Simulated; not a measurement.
Rb$_{2}$NiO$_{2}$:
```
Rb2NiO2
1.0
   -2.07667     2.07667     6.54455
    2.07667    -2.07667     6.54455
    2.07667     2.07667    -6.54455
Rb Ni O
2 1 2
Direct
  0.34774   0.34774   0.00000
  0.65226   0.65226   0.00000
  0.00000   0.00000   0.00000
  0.87133   0.87133   0.00000
  0.12867   0.12867   0.00000
```
The run started spin-polarised and ended ferromagnetic.

Relaxed with r²SCAN.

**Question.** Map the electron localisation function on the plane through (0.348, 0.348, 0.000) spanned by u = [1, 1, 0] and v = [1, -1, 0] in lattice vectors, from r²SCAN (plane waves, PAW).

**Answer.** x is the fraction of u, y of v (the angle between them is 90°; rows are the nearest grid lines); atoms in the plane: Rb at (0.00, 0.00), Rb at (0.50, 0.50), Rb at (0.30, 0.00), Rb at (0.80, 0.50), Ni at (0.15, 0.50), Ni at (0.65, 0.00), O at (0.02, 0.50), O at (0.52, 0.00), O at (0.28, 0.50), O at (0.78, 0.00).
```
|0399600059950299207927725862682698119930|
|0599600059960499207948725752685798119950|
|9998200017999998105899612321489996007999|
|9995000004899997003788512321478874006999|
|9861000001589984001365312321356541003799|
|4310001100134531000012222332221100000344|
|0001123311100000001210001210001121000000|
|3443223222343200015763000100026776200013|
|7774123213677630048998300000279999500257|
|9985123214899850079999710001699999810489|
|9687145425868980189779950004998369920799|
|8377257626837981199449960005995029920798|
|8377257626837981199449960005995029920798|
|9687145425868980189779950004998369920799|
|9985123214899850079999710001699999810489|
|7774123213677630048998300000279999500257|
|3443223222343200015763000100026776200013|
|0001123311100000001210001210001121000000|
|4310001100134531000012222332221100000344|
|9861000001589984001365312321356541003799|
|9995000004899997003788512321478874006999|
|9998200017999998105899612321489996007999|
|0599600059960499207948725752685798119950|
|0399600059950299207927725862682698119930|
```
Scale: ten equal steps from 0.005 (start of '0') to 0.881 (end of '9'), in the order '0123456789'; x runs from 0.000 to 1.00, y from 0.000 (bottom) to 1.00 (top).

The density is the valence pseudo-density with augmentation charge, so density and ELF within about 1 Å of a nucleus are not all-electron values.

Space group I4/mmm. The workflow started from a Materials Project entry (that database holds measured and hypothetical structures alike); the Crystallography Open Database files this formula in space group No. 139, but the cells were not matched. Whether it is the stable phase at ambient conditions was not checked. Symmetry was held in the r²SCAN relaxation; its stability against distortions is not shown here. The final state is ferromagnetic, the only order run, not a proven ground state. The cell computed holds one magnetic atom, so no antiferromagnetic order was within reach. Other orbital occupations within this spin state were not tried. No Hubbard U is applied.

Potentials: the later of the program's two PAW sets.
